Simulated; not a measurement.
# AcC, relaxed from a wurtzite start to space group P6_3/mmc (read at 0.02 Å)

Level of theory: DFT, PBEsol, scalar-relativistic, no spin polarisation; plane waves to 600 eV with PAW datasets, 8×8×6 k-mesh, Gaussian smearing of 0.05 eV. The datasets are the program's generated set soft_2.

```
Ac C
1.0
     4.38438    0.00000    0.00000
    -2.19219    3.79698    0.00000
     0.00000    0.00000    5.97523
Ac C
2 2
Direct
  0.66667 0.33333 0.06271
  0.33333 0.66667 0.56271
  0.66667 0.33333 0.56249
  0.33333 0.66667 0.06249
```

The structure was built from a prototype; whether the compound forms in it isn't claimed.

Which orbitals carry the states at the Fermi level, and how many states are there?

Within 0.1 eV of it: C 2p 61 %, Ac 6d 22 %, Ac 5f 8 % (shares among the projected shells). The density of states at the Fermi level is about 2.8 states/eV per cell, averaged over 0.3 eV.

Density of states (tetrahedra, averaged over 0.4 eV; states/eV per cell of 4 atoms; energy in eV from the Fermi level; projections on Löwdin-orthogonalised atomic orbitals, summed over sites):

```tsv
E	total	Ac 6d	Ac 5f	C 2p	C 2s	Ac 7s
-7.65	2.2	0.4	0.1	0.0	1.2	0.1
-7.25	4.1	0.9	0.2	0.0	2.2	0.1
-6.85	1.4	0.3	0.1	0.0	0.8	0.0
-6.45	0.0	0.0	0.0	0.0	0.0	0.0
-6.05	0.0	0.0	0.0	0.0	0.0	0.0
-5.65	0.0	0.0	0.0	0.0	0.0	0.0
-5.25	0.0	0.0	0.0	0.0	0.0	0.0
-4.85	0.0	0.0	0.0	0.0	0.0	0.0
-4.45	0.0	0.0	0.0	0.0	0.0	0.0
-4.05	0.0	0.0	0.0	0.0	0.0	0.0
-3.65	0.0	0.0	0.0	0.0	0.0	0.0
-3.25	0.0	0.0	0.0	0.0	0.0	0.0
-2.85	0.0	0.0	0.0	0.0	0.0	0.0
-2.45	1.1	0.4	0.1	0.5	0.0	0.1
-2.05	4.3	1.5	0.2	1.9	0.1	0.4
-1.65	2.9	0.9	0.1	1.4	0.0	0.2
-1.25	6.9	2.1	0.4	3.9	0.1	0.2
-0.85	5.0	1.4	0.4	3.0	0.1	0.1
-0.45	3.0	0.8	0.2	1.8	0.0	0.0
-0.05	2.7	0.6	0.2	1.6	0.0	0.0
0.35	3.1	0.9	0.2	1.7	0.0	0.0
0.75	1.3	0.4	0.1	0.7	0.0	0.0
1.15	0.7	0.4	0.1	0.2	0.0	0.0
1.55	1.1	0.6	0.2	0.2	0.0	0.0
1.95	2.4	1.4	0.4	0.5	0.0	0.1
2.35	2.6	1.4	0.6	0.4	0.0	0.2
2.75	3.0	1.4	0.8	0.4	0.0	0.3
3.15	2.3	1.1	0.7	0.3	0.0	0.2
3.55	2.2	1.3	0.6	0.1	0.0	0.0
3.95	2.8	1.5	0.9	0.1	0.1	0.1
4.35	4.0	1.8	1.5	0.3	0.1	0.2
4.75	4.5	1.7	2.1	0.3	0.1	0.2
5.15	4.5	1.4	2.6	0.2	0.0	0.1
5.55	5.8	1.6	3.7	0.3	0.0	0.1
5.95	8.0	1.7	5.5	0.3	0.1	0.2
```

No spin–orbit coupling, a notable omission for heavy elements.

Time and hardware: the PBEsol single point behind this (4 atoms in its input) took 34 s of wall time on 4 threads (processor not recorded). The program was a development build.
